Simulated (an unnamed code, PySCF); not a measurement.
A molecule has these computed properties:

```
Quantity                                                                                                                                                                                                Value
-------------------------------------------------------------------------------------------------------------------------------------------------------------------------------------------------  ----------
orbital gap (HF/def2-TZVPD, PySCF; gas phase, geometry PBE0-D3(BJ)/def2-TZVP)                                                                                                                         9.99 eV
vertical electron affinity (to the doublet; negative means unbound) (CCSD(T)/CBS(def2-TZVPPD,def2-QZVPPD), the unnamed code; geometry B3LYP-D3(BJ)/def2-TZVP (unnamed code). Frozen core, no spin-orbit coupling)     8.81 eV
highest occupied level (HF/def2-TZVPD, PySCF; gas phase, geometry PBE0-D3(BJ)/def2-TZVP)                                                                                                            -17.77 eV
mean static polarisability (PBE0/def2-TZVPD, PySCF; gas phase, geometry B3LYP-D3(BJ)/def2-TZVP)                                                                                                    29.9 bohr³
highest occupied level (PBE0/def2-TZVPD, PySCF; gas phase, geometry B3LYP-D3(BJ)/def2-TZVP)                                                                                                         -14.97 eV
mean static polarisability (HF/def2-TZVPD, PySCF; gas phase, geometry PBE0-D3(BJ)/def2-TZVP)                                                                                                       26.3 bohr³
highest occupied level (ωB97X/def2-TZVPD, PySCF; gas phase, geometry PBE0-D3(BJ)/def2-TZVP)                                                                                                         -17.40 eV
highest occupied level (PBE/def2-TZVPD, PySCF; gas phase, geometry B3LYP-D3(BJ)/def2-TZVP)                                                                                                          -13.79 eV
mean static polarisability (ωB97X/def2-TZVPD, PySCF; gas phase, geometry PBE0-D3(BJ)/def2-TZVP)                                                                                                    29.2 bohr³
```

### Question
To which candidate do these values belong?
A. HCdCl (SMILES [Cl][CdH])
B. HZn+ (SMILES [ZnH+])
C. ClZn+ (SMILES [Cl][Zn+])
D. H2Zn (SMILES [ZnH2])

### Answer
C, ClZn+ (SMILES [Cl][Zn+]). The others differ: H2Zn (SMILES [ZnH2]) has highest occupied level -6.87 eV (PBE/def2-TZVPD, PySCF; gas phase, geometry PBE-D3(BJ)/def2-TZVPD) and highest occupied level -10.44 eV (ωB97X/def2-TZVPD, PySCF; gas phase, geometry PBE-D3(BJ)/def2-TZVPD); HCdCl (SMILES [Cl][CdH]) has mean static polarisability 42.1 bohr³ (HF/def2-TZVPD, PySCF; gas phase, geometry B3LYP-D3(BJ)/def2-TZVPD) and highest occupied level -11.02 eV (ωB97X/def2-TZVPD, PySCF; gas phase, geometry B3LYP-D3(BJ)/def2-TZVPD); HZn+ (SMILES [ZnH+]) has mean static polarisability 17.9 bohr³ (PBE0/def2-TZVPD, PySCF; gas phase, geometry PBE0-D3(BJ)/def2-TZVPD) and mean static polarisability 18.1 bohr³ (ωB97X/def2-TZVPD, PySCF; gas phase, geometry PBE-D3(BJ)/def2-TZVPD).

The unnamed code is a quantum-chemistry and plane-wave program.
